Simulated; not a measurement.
Starting cell, YPd2Si2 (space group I4/mmm):

```xyz
5
Lattice="-2.0770 2.0770 4.9898 2.0770 -2.0770 4.9898 2.0770 2.0770 -4.9898" Properties=species:S:1:pos:R:3 pbc="T T T"
Y      0.0000     0.0000     0.0000
Si     0.0000     0.0000     6.1554
Si     0.0000     0.0000     3.8241
Pd     0.0000     2.0770     2.4949
Pd     2.0770     0.0000     2.4949
```

In each cell atom 3 (Si, nearest neighbour Si at 2.331 Å; its periodic images, 4.2 Å or more away, move with it) moves by s·(0.707, 0.707, 0.000) (along Cartesian [110]), the rest being held.

Computed with PBE (plane waves to 420 eV, PAW, scalar-relativistic). k mesh 13×13×13 (Γ-centred), Fermi-Dirac smearing 0.05 eV. Energies are smeared free energies. With partly filled bands, energies and forces of such displacements shift with the k mesh and the smearing. YPd2Si2 is run without spin polarisation. YPd2Si2 was relaxed with its symmetry unable to fall. ΔE is measured from the undisplaced structure. The last digit holds for this mesh only.

```
s (Å)   ΔE (meV/cell)
------  -------------
-0.230       withheld
-0.184          125.8
-0.138           70.6
-0.092           31.3
-0.046            7.8
0.000             0.0
0.046             7.8
0.092            31.3
0.138            70.6
0.184           125.8
0.230        withheld
```

### Question
Fit an even polynomial form (powers 2, 4) to the given rows and predict ΔE at s = -0.230.

### Answer
Least squares on the 9 given rows: ΔE = (3694)·s² + (638.0)·s⁴, in meV/cell with s in Å; root-mean-square residual 0.01 meV/cell. At -0.230 the fit gives 197.2 meV/cell; the calculation gives 197.0 meV/cell, so the extrapolation is off by 0.2 (+0.1 %). The quadratic term alone would give 195.4 meV/cell.

(For displaced atoms, the force is minus the slope of the energy, and its curvature is a force constant, which sets phonon frequencies.)
